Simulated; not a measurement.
A starting guess for ScPdN2:

```yaml
crystal:
  lattice:
    - [1.58699, 0.91625, 6.67420]
    - [-1.58699, 0.91625, 6.67420]
    - [0.00000, -1.83249, 6.67420]
  atoms:
    - { symbol: Sc, position: [0.50000, 0.50000, 0.50000] }
    - { symbol: Pd, position: [0.00000, 0.00000, 0.00000] }
    - { symbol: N, position: [0.88776, 0.88776, 0.88776] }
    - { symbol: N, position: [0.11224, 0.11224, 0.11224] }
```

Q: What pressure and largest force component does r²SCAN (plane waves, PAW) find here?

A: -8.8 GPa and 2.64 eV/Å.

Q: Cell and atoms are relaxed under the start's symmetry. What changes?

A: The volume shrinks by 6.3 % and the energy changes by -347 meV/atom; space group R-3m. Structure at the end of this first relaxation, on a coarse k-mesh:
```yaml
crystal:
  lattice:
    - [1.62767, 0.93974, 5.94196]
    - [-1.62767, 0.93974, 5.94196]
    - [0.00000, -1.87948, 5.94196]
  atoms:
    - { symbol: Sc, position: [0.50000, 0.50000, 0.50000] }
    - { symbol: Pd, position: [0.00000, 0.00000, 0.00000] }
    - { symbol: N, position: [0.89409, 0.89409, 0.89409] }
    - { symbol: N, position: [0.10591, 0.10591, 0.10591] }
```

The start of the workflow was typed in or built on a structure type; neither database checked (COD, Materials Project) lists it. Whether it is the stable phase at ambient conditions was not checked. Symmetry was held in the r²SCAN relaxation; whether a distortion lowers the energy is not shown. No spin polarisation was allowed.

Potentials: the later of the program's two PAW sets.
